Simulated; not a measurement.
Calculated with an electronic-structure code: SiNiO3, settings compared

input.yaml:

```yaml
crystal:
  lattice:
    - [2.282167, 3.952826, 0.0]
    - [-2.282167, 3.952826, 0.0]
    - [0.0, -2.635217, 4.362876]
  atoms:
    - { symbol: Si, position: [0.15768, 0.15768, 0.47304] }
    - { symbol: Si, position: [0.84232, 0.84232, 0.52696] }
    - { symbol: Ni, position: [0.3597, 0.3597, 0.0791] }
    - { symbol: Ni, position: [0.6403, 0.6403, 0.9209] }
    - { symbol: O, position: [0.56217, 0.95547, 0.72231] }
    - { symbol: O, position: [0.20467, 0.56217, 0.72231] }
    - { symbol: O, position: [0.95547, 0.20467, 0.72231] }
    - { symbol: O, position: [0.43783, 0.04453, 0.27769] }
    - { symbol: O, position: [0.79533, 0.43783, 0.27769] }
    - { symbol: O, position: [0.04453, 0.79533, 0.27769] }
  symmetry: { tolerance: 0.0003 }
kpoints:
  mp_grid: { grid: [5, 5, 5], shift: [0, 0, 0] }
magnetization:
  spin_polarized: false
scf:
  occupations: { method: fermi_dirac }
hamiltonian:
  pseudopotentials: { kind: paw }
  xc: pbesol
basis:
  ecutwfc: 420
output:
  forces: true
  stress: true
  eigenvalues: true
```

Launch command:

```bash
dft run input.yaml --threads 1 --pin off --max-ram 2560MiB --backend cpu --events-out ev --progress --plain --runs-dir out
```

Origin of the cell: a known structure type with other elements, at an estimated volume, so it need not be a known compound.

The smearing width isn't typed, so it takes its default of 0.1 eV.

Output of this run (shortened):

```
SCF iter   1: F=—  HF=-16219.655715 eV  Δρ=2.05e-2  dr2=1.95e-1  defer=32
SCF iter   2: F=—  HF=-16219.629523 eV  Δρ=1.58e-2  dr2=9.33e-2  defer=51
SCF iter   3: F=—  HF=-16219.593578 eV  Δρ=4.83e-3  dr2=1.86e-2  defer=51
SCF iter   4: F=—  HF=-16219.591600 eV  Δρ=1.94e-3  dr2=5.40e-3  defer=51
SCF iter   5: F=—  HF=-16219.590303 eV  Δρ=4.04e-4  dr2=1.64e-4  defer=51
SCF iter   6: F=—  HF=-16219.590296 eV  Δρ=1.29e-4  dr2=1.59e-5  defer=51
SCF iter   7: F=—  HF=-16219.590285 eV  Δρ=4.79e-5  dr2=1.36e-6  defer=51
SCF iter   8: F=—  HF=-16219.590285 eV  Δρ=2.13e-5  dr2=2.72e-7  defer=51
SCF iter   9: F=-16219.590285 eV  HF=-16219.590285 eV  Δρ=4.91e-6  dr2=2.83e-8
SCF 1 converged in 9 iterations: F = -16219.590285 eV  dr2 = 2.83e-8
SCF converged after 9 iterations
Free energy (F): -16219.590285 eV
Harris-Foulkes:  -16219.590285 eV  (|F-HF|=1.45e-8)
Internal energy: -16219.275277 eV  (E = F + TS)
E sigma→0 (E₀):  -16219.432781 eV
Entropy (-TS):   -0.315008 eV (-31.501 meV/atom)
Fermi energy:    13.911819 eV
--- Per-component energies (eV) ---
  E_band       = -565.295004
  E_kinetic    = 1738.365901
  E_local      = -10479.488096  (includes V_loc(G=0)·N_el)
  E_nonlocal   = 1630.687983
  E_hartree    = 4357.564813
  E_xc         = -723.511726
  E_vxc        = -884.551734  (∫ρ·V_xc dr)
  E_paw        = -5115.280110  (= ΣΔE_a)
  E_vpaw       = -1285.454578  (= ΣTr[D̂ρ^β])
  E_aug_tail   = 0.015852  (compensation charges beyond the density's cutoff)
  E_ewald      = -7628.299322
  E_core_change = 0.669426  (= ΣΔE_core)
  E_smearing   = -0.315008  (= −TS)
  Σ components = -16219.590285   (vs F -16219.590285, Δ=0.00e0)
--- Forces (eV/Å), atoms counted from 1 ---
  atom   1  Si     0.000000     0.000000     0.268017
  atom   2  Si    -0.000000    -0.000000    -0.268017
[… 3 lines left out …]
  atom   6  O      0.258119     0.565336     0.305442
  atom   7  O     -0.618654    -0.059130     0.305442
  atom   8  O     -0.360535     0.506205    -0.305442
  atom   9  O     -0.258119    -0.565336    -0.305442
  atom  10  O      0.618654     0.059130    -0.305442
  max |Σ_I F_I| component: 3.33e-16 eV/Å
--- Stress (GPa, compression-positive) ---
       29.382455       0.000001      -0.000000
       -0.000001      29.382455      -0.000000
        0.000000      -0.000000      25.605739
  P = ⅓ Tr σ = 28.1235 GPa (281.235 kbar)
```

The same input was run again with these changes:

1. `scf.occupations.method` fermi_dirac → cold; `scf.occupations.width` default → 0.01
2. `crystal.symmetry` { tolerance: 0.0003 } → { detect: false }
3. `scf.mixing.preconditioner` default → none; `basis.xc_grid` default → 1; `crystal.symmetry` { tolerance: 0.0003 } → { detect: false }
4. `crystal.atoms` misspelt as atomss; `scf.max_iter` default → 50

```csv
run,end,SCF iterations,P (GPa),max force component (eV/Å),moment (μB),ΔE(σ→0) (meV/atom)
base,converged,9,28.12,0.679,–,0
1,converged,8,27.68,0.687,–,1.98
2,converged,10,28.12,0.679,–,0.00
3,converged,10,28.12,0.679,–,0.00
4,input refused,0,–,–,–,–
```

Energies are compared only where functional, datasets, charge and starting cell are the same.

Caveats of the base run: no spin polarisation, so a magnetic state may lie lower; the given cell is far from equilibrium, with atoms too close or a volume far off; the k mesh is coarse if the cell is a metal.

Time of the base run: 6.6 s of wall time on 1 CPU thread(s) of a shared host, from the program's own first density.
